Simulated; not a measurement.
Given:

BP:
```
CELL_PARAMETERS angstrom
      0.00000     2.14430     2.14430
      2.14430     0.00000     2.14430
      2.14430     2.14430     0.00000
ATOMIC_POSITIONS crystal
  P  0.00000 0.00000 0.00000
  B  0.50000 0.50000 0.50000
```

This is the PBEsol-relaxed structure.

Q: All from PBEsol in a plane-wave PAW code, unless another level is named. Estimate the Debye temperature from the elastic constants.

A: 629 K.

Q: Give the elastic constants (relaxed ions, GPa).

A: C11 = 240, C12 = 137, C44 = 61.2.

Space group Fm-3m (rock salt). The start of the workflow was typed in or built on a structure type; neither database checked (COD, Materials Project) lists it. It is not the phase usual at ambient conditions (space group No. 216). Symmetry was held in the PBEsol relaxation; of distortions, only those at the zone centre were tested. Its formation energy is positive at this level, so the cell may be metastable or incomplete. As this level gives no gap, shear constants depend on the k-mesh and smearing (Fermi–Dirac, 0.1 eV here).

Potentials: the earlier of the program's two PAW sets. The files were generated under PBE; for other functionals the program regenerates the frozen cores, and for LDA and PBEsol the local potential too.
